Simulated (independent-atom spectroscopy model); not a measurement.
Simulated ion backscattering from a thin film (Rutherford cross sections with L'Ecuyer screening, mean atomic weights, no energy loss or resonances); ideal resolution, and atoms about as light as the ion give no peak. Conditions: 3 MeV ⁷Li ions, scattering angle 160°.

Task: Which composition gives this spectrum?

| energy (keV) | relative intensity |
| --- | --- |
| 1265 | 6.4 |
| 2486 | 100.0 |

In this model the signal per atom, relative to the largest, is 0.0636 for the peak at 1265, 1.00 for the peak at 2486.

A. Pm₂S
B. PmS₂
C. PmS
D. Pm₂S₃

Result: C. Assignments: 1265 S, 2486 Pm. Intensity over signal per atom gives S 6.4/0.0636 ≈ 100, Pm 100.0/1.00 ≈ 100, in the ratio 1 : 1.
